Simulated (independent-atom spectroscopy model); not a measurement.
# CaBHO₃: photoelectron survey

Material: CaBHO₃, density 2.524 g/cm³ (from a DFT-relaxed cell). Simulated survey. Each area is atoms × Dirac-Hartree-Slater cross section × dipole angular factor (unpolarised light) × TPP-2M mean free path, with flat transmission and tabulated elemental binding energies, so there are no chemical shifts. The TPP-2M gap parameter is set to 0, which shortens the paths if the solid is an insulator. Listed are full shells bound by more than 14 eV, with kinetic energy above 150 eV and area above 1 % of the strongest (a doublet is listed only if both partners pass the cuts on binding and kinetic energy, and then whole if its stronger partner passes 1 %); Auger lines and the 2s levels of N, O and F are left out, and shallow levels are bands in real solids.

Conditions: photon energy 1253.6 eV, 54.7° between source and analyser.

| binding energy (eV) | assignment | relative intensity |
| --- | --- | --- |
| 25.4 | Ca 3p | 8.7 |
| 44.3 | Ca 3s | 5.3 |
| 188.0 | B 1s | 7.7 |
| 346.2 | Ca 2p3/2 | 46.4 |
| 349.7 | Ca 2p1/2 | 23.7 |
| 438.4 | Ca 2s | 28.9 |
| 532.0 | O 1s | 100.0 |

No peak is listed for H: its lines are not excited, lie outside the range or fall under the cut.
